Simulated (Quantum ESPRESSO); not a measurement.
How field gradients follow strain in K$_{2}$CO$_{3}$ (P6₃/mmc)

```xyz
12
Lattice="5.7421 0.0000 0.0000 -2.8711 4.9728 0.0000 0.0000 0.0000 6.8159" Properties=species:S:1:pos:R:3 pbc="T T T"
K      2.8711     1.6576     5.1119
K      0.0000     3.3152     1.7040
K      0.0000     0.0000     3.4079
K      0.0000     0.0000     0.0000
C      0.0000     3.3152     5.1119
C      2.8711     1.6576     1.7040
O      1.1216     3.9628     5.1119
O      1.7494     1.0100     1.7040
O      2.8711     2.9528     1.7040
O      0.0000     2.0201     5.1119
O     -1.1216     3.9628     5.1119
O      3.9927     1.0100     1.7040
```
Geometry: a computed entry of the Materials Project; it was not checked against measured cells. It is K2CO3 in P6₃/mmc; whether this form has been observed was not checked. Stability against distortions was not tested. Forces on the atoms reach 0.14 eV/Å at this level.

Isotropic strain: all lattice vectors are scaled together, so the volume changes by about three times as much; fractional positions kept.

Method: field gradients by the PAW reconstruction of the field gradient on a scalar-relativistic PBE ground state (a modified build of Quantum ESPRESSO, JTH datasets), 22.5 Ha, k-mesh 5×5×4 through Γ. Values are those of the named site's first atom. Cores are frozen. Against all-electron runs on small test molecules, this scheme's |Vzz| missed by +10 % on K, +9 % on C, −2 to +6 % on O. Where η passes 0.9 the sign of Vzz means little. The structure is static (0 K, no zero-point motion).

Unchanged cell: Vzz K1 (a.u.) = 0.454, Vzz K2 (a.u.) = -0.050, Vzz C (a.u.) = 0.370.

Task: How do these values move along the path (lattice scale factor: 0.98, 1.02)?

Result: 
```json
[
 {"lattice scale factor": "0.98", "Vzz K1 (a.u.)": "0.505", "Vzz K2 (a.u.)": "-0.070", "Vzz C (a.u.)": "0.390"},
 {"lattice scale factor": "1", "Vzz K1 (a.u.)": "0.454", "Vzz K2 (a.u.)": "-0.050", "Vzz C (a.u.)": "0.370"},
 {"lattice scale factor": "1.02", "Vzz K1 (a.u.)": "0.410", "Vzz K2 (a.u.)": "-0.033", "Vzz C (a.u.)": "0.352"}
]
```
